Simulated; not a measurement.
Input file:

```yaml
crystal:
  lattice:
    - [5.8589471585, 0.0, 0.0]
    - [0.0, 5.8589471585, 0.0]
    - [0.0, 0.0, 5.8589471585]
  atoms:
    - { symbol: Sr, position: [0.5, 0.5, 0.0] }
    - { symbol: Sr, position: [0.5, 0.0, 0.5] }
    - { symbol: Sr, position: [0.0, 0.5, 0.5] }
    - { symbol: Ba, position: [0.0, 0.0, 0.0] }
basis:
  ecutwfc: 420
kpoints:
  mp_grid: { grid: [8, 8, 8] }
hamiltonian:
  xc: pbe
scf:
  occupations: { method: gaussian, width: 0.1 }
output:
  forces: true
  stress: true
  eigenvalues: true
```

Run as
```bash
dft run input.yaml --threads 1 --pin off --max-ram 1331MiB --backend cpu --events-out ev --progress --plain --runs-dir out
```

Theory: DFT PBE, scalar-relativistic, plane waves, PAW.

Part of what the program printed, abridged (final results; tables in files aren't shown):

```
SCF 1 converged in 6 iterations: F = -16582.042892 eV  dr2 = 3.91e-8
SCF converged after 6 iterations
Free energy (F): -16582.042892 eV
Harris-Foulkes:  -16582.042892 eV  (|F-HF|=6.82e-9)
Internal energy: -16582.018457 eV  (E = F + TS)
E sigma→0 (E₀):  -16582.030675 eV
Entropy (-TS):   -0.024434 eV (-6.109 meV/atom)
Fermi energy:    6.280442 eV
--- Per-component energies (eV) ---
  E_band       = -448.455488
  E_kinetic    = 895.225854
  E_local      = -2557.097833  (includes V_loc(G=0)·N_el)
  E_nonlocal   = 666.388839
  E_hartree    = 659.654395
  E_xc         = -682.373533
  E_vxc        = -614.303338  (∫ρ·V_xc dr)
  E_paw        = -13310.155690  (= ΣΔE_a)
  E_vpaw       = -157.977919  (= ΣTr[D̂ρ^β])
  E_aug_tail   = -0.000006  (compensation charges beyond the density's cutoff)
  E_ewald      = -2253.660484
  E_smearing   = -0.024434  (= −TS)
--- Forces (eV/Å), atoms counted from 1 ---
  atom   1  Sr     0.00000000     0.00000000     0.00000000
  atom   2  Sr     0.00000000     0.00000000     0.00000000
  atom   3  Sr     0.00000000     0.00000000     0.00000000
  atom   4  Ba     0.00000000     0.00000000     0.00000000
--- Stress (GPa, compression-positive) ---
        1.821041       0.000000       0.000000
        0.000000       1.821041       0.000000
        0.000000       0.000000       1.821041
  P = ⅓ Tr σ = 1.8210 GPa (18.210 kbar)
--- Band table (eV; the first three rows and the last of 35) ---
  k-point 0: bands = ["-30.1399", "-30.1185", "-30.1185", "-22.3333", "-12.2346", "-12.2346", "-12.2346", "-12.1211", "-12.1211", "-12.1211", "-12.0512", "-12.0512", "-12.0512", "-7.5572", "-7.5572", "-7.5572", "2.6498", "5.2580", "5.2580", "5.6730", "6.3118", "6.3118", "6.3118", "7.8421"]
  k-point 1: bands = ["-30.1392", "-30.1192", "-30.1185", "-22.3333", "-12.2305", "-12.2305", "-12.2281", "-12.1224", "-12.1224", "-12.1215", "-12.0584", "-12.0540", "-12.0540", "-7.5618", "-7.5580", "-7.5580", "2.7483", "5.2564", "5.3369", "5.7033", "6.3505", "6.3505", "6.3660", "7.7551"]
  k-point 2: bands = ["-30.1372", "-30.1212", "-30.1185", "-22.3332", "-12.2193", "-12.2193", "-12.2092", "-12.1267", "-12.1267", "-12.1227", "-12.0788", "-12.0607", "-12.0607", "-7.5729", "-7.5600", "-7.5600", "3.0347", "5.0782", "5.5543", "5.8881", "6.4599", "6.4599", "6.5262", "7.5795"]
  k-point 34: bands = ["-30.1255", "-30.1255", "-30.1255", "-22.3326", "-12.2896", "-12.2233", "-12.2233", "-12.2233", "-12.0595", "-12.0595", "-12.0595", "-12.0546", "-12.0546", "-7.5672", "-7.5672", "-7.5672", "4.9120", "4.9120", "4.9120", "5.6498", "6.3902", "6.9235", "6.9235", "6.9235"]
```

The run converged.

Time and hardware: the PBE single point behind this (4 atoms in its input) took 7.2 s on one thread (processor not recorded). The program was a development build.
